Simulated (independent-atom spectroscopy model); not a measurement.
X-ray reflectivity of Ni / SiC

Simulated: specular X-ray reflectivity by Parratt recursion with Névot-Croce roughness and Henke factors; no beam divergence or background; θ is the grazing angle of incidence, not 2θ. Photon energy 8047.8 eV; layers from the top.

```
layer  density (g/cm³)  thickness (nm)  roughness of its top (nm)
   Ni             8.33            8.29                       0.91
  SiC             3.21       substrate                       0.38
```

(θ (°), log₁₀ R): (0.100, -0.01), (0.150, -0.01), (0.200, -0.01), (0.250, -0.02), (0.300, -0.11), (0.350, -0.23), (0.400, -0.40), (0.450, -0.66), (0.500, -1.02), (0.550, -1.49), (0.600, -2.18), (0.650, -3.26), (0.700, -2.87), (0.750, -2.50), (0.800, -2.39), (0.850, -2.43), (0.900, -2.55), (0.950, -2.77), (1.000, -3.09), (1.050, -3.57), (1.100, -4.39), (1.150, -4.77), (1.200, -4.07), (1.250, -3.80), (1.300, -3.71), (1.350, -3.73), (1.400, -3.82), (1.450, -3.99), (1.500, -4.21), (1.550, -4.49), (1.600, -4.75), (1.650, -4.86), (1.700, -4.82), (1.750, -4.75), (1.800, -4.72), (1.850, -4.74), (1.900, -4.80), (1.950, -4.90), (2.000, -5.02), (2.050, -5.15), (2.100, -5.26), (2.150, -5.35), (2.200, -5.40), (2.250, -5.44), (2.300, -5.48), (2.350, -5.53), (2.400, -5.59), (2.450, -5.66), (2.500, -5.73), (2.550, -5.81), (2.600, -5.89), (2.650, -5.96), (2.700, -6.03), (2.750, -6.09), (2.800, -6.15), (2.850, -6.21), (2.900, -6.28), (2.950, -6.35), (3.000, -6.41), (3.050, -6.48)

The reflectivity stays below one half from 0.4° on. Away from its ends the grid shows 3 minima deeper than 0.02 in log₁₀ R, and log₁₀ R is -6.5 at 3.05°.
